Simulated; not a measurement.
An input and the part of its output that reports the observables at the nuclei.

The start is a computed structure from the Materials Project (it need not be an observed phase).

```yaml
crystal:
  lattice:
    - [3.81369522, 0.0, 0.0]
    - [0.0, 3.81369522, 0.0]
    - [0.0, 0.0, 4.8869133]
  atoms:
    - { symbol: Sn, position: [0.0, 0.5, 0.23537386] }
    - { symbol: Sn, position: [0.5, 0.0, 0.76462614] }
    - { symbol: O, position: [0.5, 0.5, 0.0] }
    - { symbol: O, position: [0.0, 0.0, 0.0] }
kpoints:
  mp_grid: { grid: [9, 9, 7] }
scf:
  occupations: { method: fermi_dirac, width: 0.01 }
hamiltonian:
  xc: r2scan
  pseudopotentials: { kind: paw }
output:
  forces: true
  stress: true
  populations: true
  efg:
    quadrupole_moments_barn: { Sn: -0.132, O: -0.02558 }
    contact_densities: true
relax:
  f_tol: 0.02
  max_steps: 60
```

The quadrupole moment typed for Sn is that of the 23.9 keV Mössbauer state of ¹¹⁹Sn; the ground state has I = 1/2 and no quadrupole moment.

```sh
dft run input.yaml --threads 1 --pin off --max-ram 3072MiB --backend cpu --events-out ev --progress --plain --runs-dir out
```

The run relaxes the ions first, and the block belongs to the relaxed positions.

Of the output, the block on the nuclei alone is shown; the set-up, the SCF iterations, energies, forces and stress are cut.

```
--- PAW observables at the nuclei: V_zz in 10²¹ V/m², potentials from the cell's mean, atoms counted from 1 ---
  atom   1  Sn V_zz =   -18.810312   η = 0.0000   by run symmetry: allowed   C_q = +60.0377 MHz
            electrostatic potential = -8173.108884 V   contact ρ = 1235634.319095 e/Å³
  atom   2  Sn V_zz =   -18.810312   η = 0.0000   by run symmetry: allowed   C_q = +60.0377 MHz
            electrostatic potential = -8173.108884 V   contact ρ = 1235634.319095 e/Å³
  atom   3  O  V_zz =    -0.022522   η = 0.0000   by run symmetry: allowed   C_q = +0.0139 MHz
            electrostatic potential = -625.416147 V   contact ρ = 2153.740390 e/Å³
  atom   4  O  V_zz =    -0.022522   η = 0.0000   by run symmetry: allowed   C_q = +0.0139 MHz
            electrostatic potential = -625.416147 V   contact ρ = 2153.740390 e/Å³
```

The relaxation (4 steps) took 97 s of wall time (95 s of CPU time) and 0.61 GiB at its peak, on 1 thread of Arm Neoverse N1 (aarch64; 36 cores open to the job, memory cap 3.0 GiB, no GPU), a shared host with a load of 0.8 a core.

Without spin–orbit coupling (the program notes it for Sn) the gradients can shift by some per cent, and by up to a factor of two, as the program warns. With these PAW files V_zz is typically within 2 to 3 % of all-electron values, but misses above 10 % occur on Sn. With a gap of 0.5 eV on this mesh, small gradients can still move by 0.1 × 10²¹ V/m² or more as the k-mesh gets denser.
